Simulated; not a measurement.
HfP$_{4}$Si$_{2}$:
```xyz
7
Lattice="3.6173 0.0000 0.0000 -1.8086 3.1326 0.0000 0.0000 0.0000 45.0000" Properties=species:S:1:pos:R:3 pbc="T T F"
P      0.0000     2.0884    17.7875
Si     1.8086     1.0442    18.7494
P      1.8086     1.0442    20.9738
Hf     0.0000     0.0000    22.5000
P      0.0000     2.0884    24.0262
Si     0.0000     2.0884    26.2506
P      1.8086     1.0442    27.2125
```
The layer is periodic in x and y and isolated along z.

Relaxed with PBE.

**Question.** All from plane-wave PAW PBE, unless another level is named. Give the highest zone-centre frequency.

**Answer.** 16.20 THz.

**Question.** And the dynamical stability at Γ?

**Answer.** no clearly imaginary mode.

Space group P-3m1 (MA2Z4 (octahedral core, outer Z over the far inner Z)-type). The layer was typed in or built on a layer type; whether it exists free-standing was not checked. The cell was relaxed with PBE under the symmetry of its start. The run is not spin-polarised. As this level gives no gap, phonon frequencies hold no LO–TO term and depend on the k-mesh and smearing (Fermi–Dirac, 0.1 eV here). Spin–orbit coupling is left out wherever it is not named.

Potentials: the later of the program's two PAW sets.
